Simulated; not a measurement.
BaF$_{2}$ (fluorite, space group No. 225) under volume change, the unnamed program at the HSE06 level (PAW), scaled uniformly.

```
V (Å³/atom)  E − E(relaxed) (meV/atom)  P (GPa)  gap on the k-mesh (eV)
-----------  -------------------------  -------  ----------------------
18.135                            34.8     6.80                    9.20
18.733                            14.5     4.13                    9.06
19.331                             3.4     1.89                    8.91
19.929                             0.0     0.01                    8.76
20.527                             3.0    -1.58                    8.62
21.125                            11.5    -2.91                    8.48
21.723                            24.5    -4.03                    8.35
```

**Question.** What does a third-order Birch–Murnaghan fit give for V₀, B₀ and B′?

**Answer.** V₀ = 19.93 Å³/atom, B₀ = 57.5 GPa, B′ = 4.8.

**Question.** How does the gap respond to pressure near equilibrium?

**Answer.** dE_g/d ln V ≈ -4.7 eV, so dE_g/dP = −(dE_g/d ln V)/B₀ ≈ 82 meV/GPa (for the gap sampled on this mesh).

Space group Fm-3m (fluorite). The cell was relaxed with HSE06 under the symmetry of its start. Scalar-relativistic: spin–orbit coupling is off unless named, which matters more the heavier the elements.

Potentials: the earlier of the program's two PAW sets. The files were generated under PBE; for other functionals the program regenerates the frozen cores, and for LDA and PBEsol the local potential too.
